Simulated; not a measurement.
# How far is this Cu2Ge from the hull?

Method: DFT PBE, scalar-relativistic, plane waves, PAW. All cells share a 420 eV cutoff and Γ-centred k meshes spaced about 0.3 Å⁻¹ or finer (0.25 for metals, 2π included). No spin polarisation.

The zero of energy is the elements' standard structures at the same level; no fitted shifts are applied.

All energies are static (0 K, no zero-point motion).

The competitors are the elements and 2 reference phases of this chemical system (from databases or known types: Cu3Ge, CuGe2), relaxed at the same level; other known phases may be missing.

The candidate was reached from: As2Os type (Pnnm), changed on relaxing.

Space group Immm (No. 71). a = 2.960 Å, b = 3.613 Å, c = 7.639 Å, α = 90.00°, β = 90.00°, γ = 90.00°
```
atom  site  symmetry       x       y       z
  Cu    4i       mm2  0.5000  0.5000  0.8301
  Ge    2a       mmm  0.0000  0.0000  0.0000
```

Question: Is it stable, and against what?

Answer: Not stable. Its formation energy is 0.062 eV/atom. The lowest competing mixture at this composition is this:

| phase | space group | source | share of atoms | ΔE_f (eV/atom) |
| --- | --- | --- | --- | --- |
| Cu | - | element | 0.6667 | -0.0001 |
| Ge | - | element | 0.3333 | -0.0031 |

The lowest database cells of Cu (-0.0001) and Ge (-0.0031) lie slightly below the reference, hence the non-zero entries.

The mixture lies at -0.001 eV/atom, and the candidate lies 63 meV/atom above it. The candidate matches no cell in the subsets of the Crystallography Open Database and the Materials Project at hand. It is metastable at best. Phonons aren't part of this comparison.
